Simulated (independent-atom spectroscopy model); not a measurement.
## Angle-resolved photoemission from 1.9 nm B₄C on GaAs

Model calculation of the angle-resolved photoelectron peak ratio of a uniform film on a substrate, with effective attenuation lengths from TPP-2M inelastic mean free paths (nominal band gaps) corrected for elastic scattering by the single-scattering albedo, Dirac-Hartree-Slater cross sections, magic-angle geometry in the dipole approximation. Angles are from the surface normal. Film B₄C (2.41 g/cm³) on GaAs (5.32 g/cm³), photon energy 9251.7 eV, peaks B 1s (film) and As 2s (substrate).

Attenuation lengths: 15.3 nm for the film peak in the film, 13.4 nm for the substrate peak in the film and 11.0 nm in the substrate.

The ratio is R = R∞·[1 − exp(−d/(L_f cos θ))]/exp(−d/(L_s cos θ)), with L_f and L_s the first two lengths and R∞ = 0.05581 the ratio of the bulk signals, which holds the third.

```
emission angle (°)  film/substrate ratio
                 0               0.00749
                10               0.00762
                20               0.00801
                30               0.00876
                40                0.0100
                45                0.0110
                50                0.0122
                55                0.0139
```
